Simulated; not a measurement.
SnO2 in space group P4_2/nmc (No. 137; Sn on 2a, O on 4d) at seven volumes, DFT-r²SCAN with PAW potentials, shape and atoms relaxed at each. One row is withheld.

```
V (Å³/atom)  P (GPa)  gap on the k-mesh (eV)
-----------  -------  ----------------------
10.371             ?                       ?
10.713         11.22                    2.09
11.055          5.02                    1.89
11.397          0.00                    1.72
11.739         -4.04                    1.58
12.081         -7.27                    1.46
12.422         -9.63                    1.35
```

Task: Fit the shown pressures and predict the withheld one.

Result: Third-order Birch–Murnaghan: P = (3/2)B₀(x^(7/2) − x^(5/2))[1 + (3/4)(B′ − 4)(x − 1)] with x = (V₀/V)^(2/3). Least squares on the six rows gives V₀ = 11.395 Å³/atom, B₀ = 149.2 GPa, B′ = 6.54. At V = 10.371, x = 1.0648 and P = 19.06 GPa. The run itself gave 18.78 GPa.

Task: Do the same for the gap.

Result: A parabola in y = ln(V/V₀) gives E_g = 1.72 + (-5.2)y + (11)y² eV; at y = -0.0942 that is 2.31 eV. The run gave 2.32 eV.

A made-up cell: these elements were put on the sites of a structure type; neither database checked (COD, Materials Project) lists it. It is not the phase usual at ambient conditions (space group No. 136). The cell was relaxed with r²SCAN under the symmetry of its start. At this level the phase is mechanically unstable. Spin–orbit coupling is left out wherever it is not named.

Potentials: the earlier of the program's two PAW sets. The files were generated under PBE; for other functionals the program regenerates the frozen cores, and for LDA and PBEsol the local potential too.
